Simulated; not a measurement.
WSe$_{2}$:
```xyz
6
Lattice="3.2500 0.0000 0.0000 -1.6250 2.8146 0.0000 0.0000 0.0000 12.8190" Properties=species:S:1:pos:R:3 pbc="T T T"
W      1.6250     0.9382     9.6142
W      0.0000     1.8764     3.2047
Se     0.0000     1.8764    11.2809
Se     1.6250     0.9382     1.5381
Se     1.6250     0.9382     4.8714
Se     0.0000     1.8764     7.9476
```

Cartesian axes are those of the cell as given.

Give the high-frequency dielectric tensor and the Born effective charge tensors of the independent atoms from DFPT, plane-wave PAW LDA.


ε∞:
```
15.3  0.00  0.00
0.00  15.3  0.00
0.00  0.00  8.06
```
Z* of atom 1 (W), rows: field, columns: displacement, in e:
```
-1.35   0.00   0.00
 0.00  -1.35   0.00
 0.00   0.00  -0.90
```
Z* of atom 3 (Se), rows: field, columns: displacement, in e:
```
0.68  0.00  0.00
0.00  0.68  0.00
0.00  0.00  0.45
```

Space group P6_3/mmc. Symmetry was held in the LDA relaxation. The run is not spin-polarised. A crystal of weakly bound layers computed without a dispersion correction: the cell and the soft elastic constants depend strongly on that. Scalar-relativistic: spin–orbit coupling is off unless named, which matters more the heavier the elements.

Potentials: the earlier of the program's two PAW sets. The files were generated under PBE; for other functionals the program regenerates the frozen cores, and for LDA and PBEsol the local potential too.
